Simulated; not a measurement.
GdMg:
```yaml
crystal:
  lattice:
    - [3.83468, 0.00000, 0.00000]
    - [0.00000, 3.83468, 0.00000]
    - [0.00000, 0.00000, 3.83468]
  atoms:
    - { symbol: Mg, position: [0.50000, 0.50000, 0.50000], spin: 0.0 }
    - { symbol: Gd, position: [0.00000, 0.00000, 0.00000], spin: 7.9 }
```

Relaxed with r²SCAN.

Problem. Map the spin density (μB/Å³) on the plane through (0.500, 0.500, 0.500) spanned by u = [1, 0, 0] and v = [0, 1, 1] in lattice vectors, from DFT-r²SCAN with PAW potentials.

Solution. x is the fraction of u, y of v (the angle between them is 90°; rows are the nearest grid lines); atoms in the plane: Mg at (0.00, 0.00), Gd at (0.50, 0.50).
```
|00000000000000000000|
|00000000000000000000|
|00000000000000000000|
|00000000000000000000|
|00000000000000000000|
|00000000000000000000|
|00000000000000000000|
|00000000000000000000|
|00000000000000000000|
|00000000122100000000|
|00000001466410000000|
|00000002699620000000|
|00000002699620000000|
|00000001466410000000|
|00000000122100000000|
|00000000000000000000|
|00000000000000000000|
|00000000000000000000|
|00000000000000000000|
|00000000000000000000|
|00000000000000000000|
|00000000000000000000|
|00000000000000000000|
|00000000000000000000|
```
Scale: ten equal steps from -0.001 (start of '0') to 14.1 (end of '9'), in the order '0123456789'; x runs from 0.000 to 1.00, y from 0.000 (bottom) to 1.00 (top).

The density is the valence pseudo-density with augmentation charge, so density and ELF within about 1 Å of a nucleus are not all-electron values.

Space group Pm-3m (CsCl type). The workflow started from an entry of the Crystallography Open Database (COD). Whether it is the stable phase at ambient conditions was not checked. The r²SCAN relaxation kept the symmetry of its start; its stability against distortions is not shown here. Magnetic state: ferromagnetic, chosen from 3 collinear starts compared on coarse meshes (ties went to the first, and starts can fall back to one state), not a proven ground state. The 4f shell is in the valence, and the state reached may lie above the lowest one. Other orbital occupations within this spin state were not tried. No Hubbard U is applied. Spin–orbit coupling is left out wherever it is not named.

Potentials: the later of the program's two PAW sets.
